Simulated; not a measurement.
## Computed properties of LaAs

LaAs:
```cif
data_As4La4
_chemical_formula_sum 'La4 As4'
_space_group_name_H-M_alt 'Fm-3m'
_space_group_IT_number 225
_space_group_name_Hall '-F 4 2 3'
_cell_length_a 6.19461
_cell_length_b 6.19461
_cell_length_c 6.19461
_cell_angle_alpha 90.000
_cell_angle_beta 90.000
_cell_angle_gamma 90.000
loop_
_atom_site_label
_atom_site_type_symbol
_atom_site_symmetry_multiplicity
_atom_site_Wyckoff_symbol
_atom_site_fract_x
_atom_site_fract_y
_atom_site_fract_z
_atom_site_occupancy
La1 La 4 a 0.00000 0.00000 0.00000 1
As1 As 4 b 0.50000 0.50000 0.50000 1
```
(The calculation used a cell of 2 atoms; values per cell refer to that cell.)

Space group Fm-3m (No. 225), rock salt; conventional cell a = b = c = 6.195 Å, α = β = γ = 90.00°.

Method: DFT-PBE with PAW potentials. The cell and atoms are relaxed at this level. Other levels are named where they apply.

### Cell and energy

* **Volume per atom**: 29.71 Å³
* **Density**: 5.97 g/cm³
* **Formation energy from the elements (no fitted shifts)**: -1.57 eV/atom

### Electronic structure

- Electronic character: metallic (no gap)
- Density of states at the Fermi level: 0.04 states/eV per atom (mean over ±0.08 eV)
- Gap with spin–orbit coupling: none (metallic)
- Z2 indices of the occupied bands with spin–orbit coupling: 1;(000)

### Mechanics

- Bulk modulus (Birch–Murnaghan fit): 64.9 GPa
- Pressure derivative B′: 4.1
- Elastic constants (relaxed ions, GPa): C11 = 149, C12 = 23.2, C44 = 28.7
- Mechanical stability: stable (all eigenvalues of C positive)
- Hill bulk and shear moduli: 65.0 and 39.4 GPa
- Young's modulus: 98.4 GPa
- Poisson's ratio: 0.25
- Debye temperature from the elastic constants: 274 K

### Phonons

* **Highest zone-centre frequency**: 3.68 THz
* **Zone-centre stability**: no imaginary mode at Γ

### Charges

- Bader charges = La +1.58, As -1.58 e

The first step of the workflow began from a Materials Project structure, measured or hypothetical; the Crystallography Open Database files this formula in space group No. 225, but the cells were not matched. Whether it is the stable phase at ambient conditions was not checked. The PBE relaxation kept the symmetry of its start. A small band overlap can be real or an error of a semilocal functional. As this level gives no gap, shear constants depend on the k-mesh and smearing (Fermi–Dirac, 0.1 eV here). As this level gives no gap, phonon frequencies hold no LO–TO term and depend on the k-mesh and smearing (Fermi–Dirac, 0.1 eV here). The references are the lowest solids computed at this level, not always the standard phases. Scalar-relativistic: spin–orbit coupling is off unless named, which matters more the heavier the elements.

Potentials: the later of the program's two PAW sets.
